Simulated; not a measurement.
## Structure relaxation, TaC

The start is a relaxed TaC cell, doubled along one cell vector, shaken by Gaussian noise of σ = 0.08 Å a coordinate. The cell and all atomic positions are relaxed at zero pressure with PBEsol (plane waves to 420 eV, PAW, scalar-relativistic). The first steps use a coarse 5×9×9 k-mesh.

Initial structure:
```yaml
crystal:
  lattice:
    - [0.00000, 4.44001, 4.44001]
    - [2.22001, 0.00000, 2.22001]
    - [2.22001, 2.22001, 0.00000]
  atoms:
    - { symbol: Ta, position: [0.00906, 0.99925, 0.01767] }
    - { symbol: Ta, position: [0.50699, 0.99398, 0.98859] }
    - { symbol: C, position: [0.23125, 0.52487, 0.46177] }
    - { symbol: C, position: [0.76595, 0.47695, 0.46529] }
```

Initial pressure: +6 GPa (positive: the cell is compressed)
Shortest distances (start → end): The closest pairs of elements (up to four, under 3.6 Å), start → end: C–Ta 1.97 → 2.22 Å; C–C 2.96 → 3.14 Å; Ta–Ta 3.07 → 3.14 Å
Optimiser moves: 8

It ends as:

```cif
data_C4Ta4
_chemical_formula_sum 'Ta4 C4'
_space_group_name_H-M_alt 'Fm-3m'
_space_group_IT_number 225
_space_group_name_Hall '-F 4 2 3'
_cell_length_a 4.43983
_cell_length_b 4.43983
_cell_length_c 4.43983
_cell_angle_alpha 90.000
_cell_angle_beta 90.000
_cell_angle_gamma 90.000
loop_
_atom_site_label
_atom_site_type_symbol
_atom_site_symmetry_multiplicity
_atom_site_Wyckoff_symbol
_atom_site_fract_x
_atom_site_fract_y
_atom_site_fract_z
_atom_site_occupancy
Ta1 Ta 4 a 0.00000 0.00000 0.00000 1
C1 C 4 b 0.50000 0.50000 0.50000 1
```
(The calculation used a cell of 2 atoms; values per cell refer to that cell.)

Final values are on a 18×18×18 k-mesh of the relaxed cell. No spin polarisation in the result. The relaxed primitive cell holds an odd number of electrons. A magnetic state may lie lower.
